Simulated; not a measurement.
An input (plane waves, PAW) for RaS in the NiAs-type structure that has something wrong with it:

```yaml
crystal:
  lattice:
    - [4.497676937477, 7.886738238525e-11, 0.0]
    - [-2.248838468807, 3.895102485831, 0.0]
    - [0.0, 0.0, 7.9143960967]
  atoms:
    - { symbol: Ra, position: [0.0, 0.0, 0.0] }
    - { symbol: Ra, position: [0.0, 0.0, 0.5] }
    - { symbol: S, position: [0.3333333333333, 0.6666666666667, 0.25] }
    - { symbol: S, position: [0.6666666666667, 0.3333333333333, 0.75] }
basis:
  ecutwfc: 600
  ecutrho_ratio: 5
kpoints:
  mp_grid: { grid: [1, 1, 1] }
hamiltonian:
  xc: pbesol
scf:
  occupations: { method: gaussian, width: 0.05 }
  max_iter: 60
output:
  forces: true
  stress: true
```

Launched as:
```sh
dft run input.yaml --threads 4 --pin off --max-ram 4096MiB --backend cpu --events-out ev --progress --plain --runs-dir out
```

Question: What is wrong with it?

Answer: One k-point for a small cell. Against the sound input: kpoints.mp_grid.grid: [6, 6, 4] → [1, 1, 1] (the cap on iterations is only a precaution).

What the program printed:

```
SCF iter   1: F=—  HF=-32145.190155 eV  |F-HF|=—  |Δ(HF+E_count)|=         —  Δρ=2.70e-2  dr2=1.77e0
SCF iter   2: F=—  HF=-32144.838639 eV  |F-HF|=—  |Δ(HF+E_count)|=   3.52e-1  Δρ=1.66e-2  dr2=7.14e-1
SCF iter   3: F=—  HF=-32144.804552 eV  |F-HF|=—  |Δ(HF+E_count)|=   3.41e-2  Δρ=3.11e-3  dr2=2.21e-2
SCF iter   4: F=—  HF=-32144.836329 eV  |F-HF|=—  |Δ(HF+E_count)|=   3.18e-2  Δρ=6.84e-4  dr2=9.60e-4
SCF iter   5: F=—  HF=-32144.839051 eV  |F-HF|=—  |Δ(HF+E_count)|=   2.72e-3  Δρ=2.00e-4  dr2=6.26e-5
SCF iter   6: F=—  HF=-32144.839188 eV  |F-HF|=—  |Δ(HF+E_count)|=   1.37e-4  Δρ=5.39e-5  dr2=6.41e-6
SCF iter   7: F=—  HF=-32144.839192 eV  |F-HF|=—  |Δ(HF+E_count)|=   3.91e-6  Δρ=1.32e-5  dr2=1.85e-7
SCF iter   8: F=-32144.839192 eV  HF=-32144.839192 eV  |F-HF|=2.25e-8  |Δ(HF+E_count)|=   1.80e-7  Δρ=2.72e-6  dr2=8.14e-9
```

```
SCF 1 converged in 8 iterations: F = -32144.839192 eV  dr2 = 8.14e-9
SCF converged after 8 iterations
Free energy (F): -32144.839192 eV
E sigma→0 (E₀):  -32144.839192 eV
Fermi energy:    8.798619 eV
--- Forces (eV/Å), atoms counted from 1 ---
  atom   1  Ra     0.00000000     0.00000000     0.00000000
  atom   2  Ra     0.00000000     0.00000000     0.00000000
  atom   3  S      0.00000000     0.00000000     0.00000000
  atom   4  S      0.00000000     0.00000000     0.00000000
--- Stress (GPa, compression-positive) ---
       13.532038       0.000000       0.000000
        0.000000      13.532038       0.000000
        0.000000       0.000000     -13.870889
  P = ⅓ Tr σ = 4.3977 GPa (43.977 kbar)
```

The run converged all the same, so nothing but a comparison shows the fault. Its energy lies 814 meV/atom from the sound one. Run time: 0.78 s on 4 threads of Intel(R) Xeon(R) Platinum 8375C CPU @ 2.90GHz (Ice Lake) (shared host), peak memory 0.62 GiB. The run before the change (PBEsol, 600 eV, 6×6×4 mesh) gave:

| run | P (GPa) | gap on the mesh (eV) | cell moment (μB) | largest force component (eV/Å) |
| --- | --- | --- | --- | --- |
| sound | 0.0 | 2.27 | – | 0.000 |
| spoiled | 4.4 | 2.27 | – | 0.000 |

This is a trial structure: the heavier alkaline earths' oxides and chalcogenides take the rock-salt structure.

Of that run: Semilocal functionals underestimate band gaps, commonly by a third or more.
